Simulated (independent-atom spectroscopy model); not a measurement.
**TaSi₂: neutron scattering length density**

Material: TaSi₂, density 9.072 g/cm³ (from a cell in the Crystallography Open Database). Computed from tabulated neutron scattering lengths and cross sections; absorption goes as the wavelength, and magnetic scattering is left out.

Input settings:

```yaml
task: "neutron"
elements: ["Ta", "Si"]
counts: [1, 2]
density: 9.072   # g/cm^3
wavelength: 1.798   # A
hydrogen: "none present"
```

Wavelength 1.798 Å.

- Scattering length density: 3.50 × 10⁻⁶ Å⁻²
- Critical q: 0.0133 Å⁻¹
- Absorption coefficient: 0.482 cm⁻¹
- Incoherent coefficient: 0.000415 cm⁻¹
- N × coherent cross section (no crystal structure): 0.238 cm⁻¹
- 1/e length, absorption and incoherent: 20.7 mm
- X-ray scattering length density at Cu Kα (rₑNΣf₁, Henke): 62.3 × 10⁻⁶ Å⁻²
